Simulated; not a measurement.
A model phase of InP is tetragonal.

Simulated powder pattern, Cu Kα, λ = 1.54184 Å (kinematic, ideal powder, no thermal factors, no anomalous dispersion; the 18 strongest lines at most, above 1 %, up to 2θ = 90°):

```csv
2θ (°),I/Imax (%)
17.41,21
24.59,95
24.72,96
27.58,79
27.70,62
35.15,28
39.57,25
41.51,17
43.22,27
43.45,100
50.42,26
50.63,49
52.11,22
52.38,16
54.02,24
68.95,18
71.56,21
79.43,16
```

Q: Assign Miller indices and find the cell.

A: Centring P, a = b = 7.202 Å, c = 4.187 Å, α = β = γ = 90.00°. Lines: 17.41° (110), 24.59° (101), 24.72° (200), 27.58° (111), 27.70° (210), 35.15° (211), 39.57° (310), 41.51° (221), 43.22° (002), 43.45° (301), 50.42° (202), 50.63° (321), 52.11° (212), 52.38° (410), 54.02° (330), 68.95° (501)+(431), 71.56° (332), 79.43° (303). The structure behind the pattern has space group P4₂/mnm (No. 136); the lines alone need not fix it.

The structure was relaxed: r2SCAN, not spin-polarised, no dispersion term. This is a model phase: the elements were set into a structure type, and it need not exist. Analysis: spglib and pymatgen, 0.01 Å.
